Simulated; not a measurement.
The relaxed structure here is a generated cell of AlAu: the first start was made by placing the elements on the sites of a structure type, and the end was not matched to a known phase here, so it may be hypothetical.

The end point of a relaxation of AlAu. Space group Pmmm (No. 47). Calculation: PBEsol (plane waves to 420 eV, PAW, scalar-relativistic).

Space group Pmmm (No. 47); a = 2.7411 Å, b = 3.2118 Å, c = 4.3762 Å, α = β = γ = 90.00°

```
atom  site  symmetry       x       y       z
----  ----  --------  ------  ------  ------
Al      1d       mmm  0.5000  0.0000  0.5000
Au      1a       mmm  0.0000  0.0000  0.0000
```

```json
{
  "volume_per_atom": "19.26 Å³",
  "density": "9.65 g/cm³",
  "band_gap": "no gap (metallic)",
  "Density of states at the Fermi level": "about 0.28 states/eV/atom (0.05 eV Fermi–Dirac broadening, 17×14×11 k-mesh)",
  "shortest_distances": "Al–Au 2.58 Å; Al–Al 2.74 Å; Au–Au 2.74 Å",
  "k-mesh": "17×14×11"
}
```

No spin polarisation in the result.

The run could not lower the symmetry of its start; a shaken copy of this end point relaxes with PBEsol to C2/m (No. 12) at a tolerance of 0.01 Å, R-3m (No. 166) at 0.1 Å, 0.22 eV/atom lower.
